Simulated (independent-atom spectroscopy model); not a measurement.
X-ray reflectivity of AlN / SiO₂ / ZrN / SiC

Simulated: specular X-ray reflectivity by Parratt recursion with Névot-Croce roughness and Henke factors; no beam divergence or background; θ is the grazing angle of incidence, not 2θ. Photon energy 8047.8 eV; layers from the top.

```
layer  density (g/cm³)  thickness (nm)  roughness of its top (nm)
  AlN             3.01            51.3                       0.98
 SiO₂             1.94            44.3                       0.89
  ZrN             6.09            37.8                       0.46
  SiC             3.21       substrate                       0.29
```

(θ (°), log₁₀ R): (0.060, 0.00), (0.070, 0.00), (0.080, 0.00), (0.090, 0.00), (0.100, -0.01), (0.110, -0.01), (0.120, -0.01), (0.130, -0.01), (0.140, -0.01), (0.150, -0.01), (0.160, -0.01), (0.170, -0.01), (0.180, -0.01), (0.190, -0.01), (0.200, -0.02), (0.210, -0.02), (0.220, -0.02), (0.230, -0.03), (0.240, -0.04), (0.250, -0.09), (0.260, -0.23), (0.270, -0.28), (0.280, -0.17), (0.290, -0.73), (0.300, -0.21), (0.310, -0.40), (0.320, -0.32), (0.330, -0.23), (0.340, -0.55), (0.350, -0.97), (0.360, -0.89), (0.370, -0.97), (0.380, -1.36), (0.390, -0.86), (0.400, -1.05), (0.410, -1.73), (0.420, -2.36), (0.430, -1.36), (0.440, -1.22), (0.450, -1.92)

The reflectivity stays below one half from 0.34° on. Away from its ends the grid shows 6 minima deeper than 0.02 in log₁₀ R, and log₁₀ R is -1.9 at 0.45°. Above the critical angle this step would barely resolve the fastest fringes.
